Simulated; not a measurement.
YOF:
```yaml
crystal:
  lattice:
    - [3.77060, 0.00000, 0.00000]
    - [0.00000, 3.77060, 0.00000]
    - [0.00000, 0.00000, 5.35491]
  atoms:
    - { symbol: Y, position: [0.50000, 0.00000, 0.71318] }
    - { symbol: Y, position: [0.00000, 0.50000, 0.28682] }
    - { symbol: O, position: [0.00000, 0.00000, 0.50000] }
    - { symbol: O, position: [0.50000, 0.50000, 0.50000] }
    - { symbol: F, position: [0.50000, 0.50000, 0.00000] }
    - { symbol: F, position: [0.00000, 0.00000, 0.00000] }
```

x, y and z are the axes in which the lattice vectors are written.

Give the high-frequency dielectric tensor and the Born effective charge tensors of the independent atoms from DFPT, LDA (plane waves, PAW).


ε∞:
```
3.64  0.00  0.00
0.00  3.64  0.00
0.00  0.00  3.16
```
Z* of atom 1 (Y), rows: field, columns: displacement, in e:
```
3.91  0.00  0.00
0.00  3.91  0.00
0.00  0.00  3.29
```
Z* of atom 3 (O), rows: field, columns: displacement, in e:
```
-2.65   0.00   0.00
 0.00  -2.65   0.00
 0.00   0.00  -1.65
```
Z* of atom 5 (F), rows: field, columns: displacement, in e:
```
-1.26   0.00   0.00
 0.00  -1.26   0.00
 0.00   0.00  -1.64
```


Space group P4/nmm. The first step of the workflow began from a Materials Project structure, measured or hypothetical; the Crystallography Open Database copy checked does not list it. COD files the formula under space group No. 166, so this cell is another polymorph or a model. Whether it is the stable phase at ambient conditions was not checked. The LDA relaxation kept the symmetry of its start; phonons on a q-mesh show no instability. No spin polarisation was allowed. Scalar-relativistic: spin–orbit coupling is off unless named, which matters more the heavier the elements.

Potentials: the later of the program's two PAW sets.
